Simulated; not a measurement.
The cell below belongs to a search over invented structures; it isn't taken from experiment.

Input and command of a plane-wave DFT calculation:

```yaml
crystal:
  lattice:
    - [4.1550841647, -0.000399906, 0.0113808075]
    - [0.0004534996, 4.3259578948, -0.0050799598]
    - [2.0741952229, 0.010803731, 7.5106220402]
  atoms:
    - { symbol: Sr, position: [0.637491464, 0.7502620079, 0.7293896198] }
    - { symbol: Sr, position: [0.362508536, 0.2497379921, 0.2706103802] }
    - { symbol: P, position: [0.1674940448, 0.2503180703, 0.6701971711] }
    - { symbol: P, position: [0.9765439791, 0.7499976694, 0.0516808528] }
    - { symbol: P, position: [0.0234560209, 0.2500023306, 0.9483191472] }
    - { symbol: P, position: [0.8325059552, 0.7496819297, 0.3298028289] }
basis:
  ecutwfc: 420
kpoints:
  mp_grid: { grid: [8, 8, 4] }
hamiltonian:
  xc: pbe
scf:
  occupations: { method: gaussian, width: 0.1 }
output:
  forces: true
  stress: true
  eigenvalues: true
  write_density: true
  write_potential: true
  elf: true
  volumetric_format: npy
relax:
  adjacent_minimum: "off"
  f_tol: 0.01
  max_steps: 30
  cell: { stress_tol: 0.1, fix: [volume] }
```

```bash
dft run input.yaml --threads 1 --pin off --max-ram 2560MiB --backend cpu --events-out ev --progress --plain --runs-dir out
```

Processor: Intel(R) Xeon(R) Platinum 8488C (Sapphire Rapids), 1 thread, on a host shared with other jobs.

Question: How long does it run, and how much memory does it take?

Answer: About 2.1 min, peak memory 0.64 GiB. It solves 26 bands at 132 k points (after reduction by symmetry) with about 2623 plane waves, in 35 SCF iterations over 6 ionic steps.
